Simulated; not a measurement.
# ThB (CrB-type structure)

Computed with an electronic-structure code (plane waves, PAW, 420 eV cutoff): PBE, scalar-relativistic, no spin polarisation, 10×10×10 k-mesh, Gaussian smearing of 0.05 eV; PAW files: the program's generated set soft_2.

```cif
data_structure
_symmetry_space_group_name_H-M 'Cmcm'
_symmetry_Int_Tables_number 63
_cell_length_a 3.6942
_cell_length_b 13.5158
_cell_length_c 3.2607
_cell_angle_alpha 90.000
_cell_angle_beta 90.000
_cell_angle_gamma 90.000
_cell_volume 162.81
loop_
_atom_site_label
_atom_site_type_symbol
_atom_site_symmetry_multiplicity
_atom_site_Wyckoff_symbol
_atom_site_fract_x
_atom_site_fract_y
_atom_site_fract_z
_atom_site_occupancy
Th1 Th 4 c 0.00000 0.12253 0.75000 1
B1 B 4 c 0.00000 0.47430 0.75000 1
```

This is a trial structure made by placing the elements on a prototype's sites, so it needn't be the stable form.

The cell above was scaled in volume, and shape and atoms were relaxed at each volume within its symmetry. Energies are counted from the cell above.

```json
{"V (Å³/atom)": "19.232", "ΔE (meV/atom)": "13.22", "P from the stress (GPa)": "3.93"}
{"V (Å³/atom)": "19.537", "ΔE (meV/atom)": "6.95", "P from the stress (GPa)": "2.76"}
{"V (Å³/atom)": "19.944", "ΔE (meV/atom)": "1.82", "P from the stress (GPa)": "1.36"}
{"V (Å³/atom)": "20.351", "ΔE (meV/atom)": "0.00", "P from the stress (GPa)": "0.10"}
{"V (Å³/atom)": "20.758", "ΔE (meV/atom)": "1.23", "P from the stress (GPa)": "-1.09"}
{"V (Å³/atom)": "21.165", "ΔE (meV/atom)": "5.35", "P from the stress (GPa)": "-2.12"}
{"V (Å³/atom)": "21.775", "ΔE (meV/atom)": "15.61", "P from the stress (GPa)": "-3.27"}
{"V (Å³/atom)": "22.386", "ΔE (meV/atom)": "29.82", "P from the stress (GPa)": "-4.17"}
```

Task: Do the energies and the pressures agree? Compare −ΔE/ΔV between neighbouring points (1 meV/Å³ = 0.1602 GPa) with the mean of their pressures.

Result: 
| interval (Å³/atom) | −ΔE/ΔV (GPa) | mean P (GPa) |
| --- | --- | --- |
| 19.23 to 19.54 | 3.3 | 3.3 |
| 19.54 to 19.94 | 2.0 | 2.1 |
| 19.94 to 20.35 | 0.7 | 0.7 |
| 20.35 to 20.76 | -0.5 | -0.5 |
| 20.76 to 21.16 | -1.6 | -1.6 |
| 21.16 to 21.78 | -2.7 | -2.7 |
| 21.78 to 22.39 | -3.7 | -3.7 |
They differ by 0.05 GPa at most.

Task: What do the two routes give for V0, B0 and B0′?

Result: A third-order Birch–Murnaghan fit of the energies: V0 = 20.37 Å³/atom, B0 = 59 GPa, B0′ = 5.7. A polynomial of P in ln V, with B = −dP/d ln V at P = 0: V0 = 20.37 Å³/atom, B0 = 61 GPa, B0′ = 4.8. B0′ isn't converged to its last digit.

B0·V0 = 59.0 GPa × 20.37 Å³ = 7.50 eV/atom sets the scale: near the minimum ΔE ≈ ½ B0 V0 x², with x = V/V0 − 1, and a pressure of 0.6 GPa squeezes the volume by about 1 %. At the ends of the curve: x = −5.6 % predicts 11.6 meV/atom and the run gives 13.2; x = +9.9 % predicts 36.9 meV/atom and the run gives 29.8. The lopsidedness is anharmonic: atoms resist being pushed together more than being pulled apart.

No spin–orbit coupling, a notable omission for heavy elements. The run is a metal.

Wall-clock times with 4 atoms in the input, where recorded: PBE fixed-volume relaxation (7 runs), 65 s to 1.7 min each; PBE single point, 84 s. They ran on 2 threads (processor not recorded). The times give a sense of scale, and aren't a controlled comparison. The program was a development build.
